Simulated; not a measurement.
ZrTa:
```xyz
2
Lattice="3.3966 0.0000 0.0000 0.0000 3.3966 0.0000 0.0000 0.0000 3.3966" Properties=species:S:1:pos:R:3 pbc="T T T"
Ta     0.0000     0.0000     0.0000
Zr     1.6983     1.6983     1.6983
```

Relaxed with PBEsol. Special points in fractions of this cell's reciprocal vectors: Γ (0.000, 0.000, 0.000); X (0.000, 0.500, 0.000); M (0.500, 0.500, 0.000); R (0.500, 0.500, 0.500).

### Question
List the band energies nearest the Fermi level at these points for DFT-PBEsol with PAW potentials.

### Answer
In eV from the Fermi level; about four levels below and three above (degenerate sets whole), none deeper than 8.9 eV; points with the same levels are listed once.

```tsv
k	below	above
Γ	-6.67 -3.34 -3.34	0.93 0.93 0.93
X	-3.27 -2.52 -1.03 -0.29	1.14 1.14 1.74 1.74
M	-4.05 -3.32 -1.18 -1.18	1.86 1.86 3.51
R	-0.89 -0.89 -0.89 -0.78 -0.78 -0.78	4.41 4.41 5.51 5.51
```

Space group Pm-3m (CsCl type). The start of the workflow was typed in or built on a structure type; neither database checked (COD, Materials Project) lists it. Its standing as an ambient phase is unchecked. The PBEsol relaxation kept the symmetry of its start; of distortions, only those at the zone centre were tested. The run is not spin-polarised. Its formation energy is positive at this level, so the cell may be metastable or incomplete. Spin–orbit coupling is left out wherever it is not named.

Potentials: the earlier of the program's two PAW sets. The files were generated under PBE; for other functionals the program regenerates the frozen cores, and for LDA and PBEsol the local potential too.
